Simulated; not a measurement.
Values for one crystal, relaxed and computed with plane-wave PAW PBE; other levels are named.

- Volume per atom = 12.58 Å³
- Band gap = 0.68 eV (direct)
- Vibrational entropy at 300 K = 19.2 J/(K·mol of atoms)
- Electron effective mass = 0.16, 0.17, 0.17 mₑ (principal values)
- Conduction-band minimum = at Γ
- Formation energy from the elements (no fitted shifts) = -1.60 eV/atom
- Debye temperature from the elastic constants = 509 K

Problem. Pick the material that matches.
(A) PtS2, CdI2 type
(B) SnO2, rutile
(C) AlN, rock salt
(D) HfO2, P4_2/nmc (Hf on 2a, O on 4d)

Solution. B, SnO2, rutile

Space group P4_2/mnm (rutile). The PBE relaxation kept the symmetry of its start; phonons on a q-mesh show no instability. Point labels and valley counts follow the cell and symmetry of the run, lower than the named group. The references are the lowest solids computed at this level, not always the standard phases (solids in place of the gases). Scalar-relativistic: spin–orbit coupling is off unless named, which matters more the heavier the elements.

Potentials: the later of the program's two PAW sets.
